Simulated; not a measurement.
**Is this CsZrHg₂ stable against decomposition?**

The calculation used an electronic-structure code, DFT PBE, scalar-relativistic, plane waves, PAW. Settings: cutoff 420 eV, Γ-centred meshes spaced at most about 0.3 Å⁻¹, and about 0.25 Å⁻¹ or finer for metals (2π included), Gaussian smearing. No spin polarisation.

Formation energies are uncorrected and refer to the elements' standard structures at the same level. The references include crystalline Hg.

Temperature and zero-point effects are left out. These runs have no spin–orbit coupling, which can matter for Hg.

The competitors are the elements and 7 reference phases of this chemical system (from databases or known types: Cs5Hg19, CsHg, CsHg2, CsHg3, Zr3Hg, ZrHg, ZrHg3), relaxed at the same level; some compounds that the Crystallography Open Database lists (Cs3Hg20) aren't among them, so the margin is a lower bound.

The candidate was reached from: MnTlRh2 type (P4/mmm).

```
Cs Zr Hg
1.0
     3.61202    0.00000    0.00000
     0.00000    3.61202    0.00000
     0.00000    0.00000    9.12117
Cs Zr Hg
1 1 2
Direct
  0.00000 0.00000 0.50000
  0.00000 0.00000 0.00000
  0.50000 0.50000 0.18128
  0.50000 0.50000 0.81872
```

The lowest competing mixture at this composition:

```tsv
phase	space group	source	share of atoms	ΔE_f (eV/atom)
CsHg2	Imma (No. 74)	Materials Project	0.5000	-0.282
CsHg	P-1 (No. 2)	Materials Project	0.1667	-0.248
Zr3Hg	Pm-3n (No. 223)	Materials Project	0.3333	-0.194
```

Problem. What are the hull's energy here, the candidate's formation energy and its margin?

Solution. The hull lies at -0.247 eV/atom, the weighted sum of the last column. The candidate has 0.000 eV/atom, which is at least 0.25 eV/atom above it. The candidate matches no cell in the subsets of the Crystallography Open Database and the Materials Project at hand. The margin is far too high for a likely synthesis.
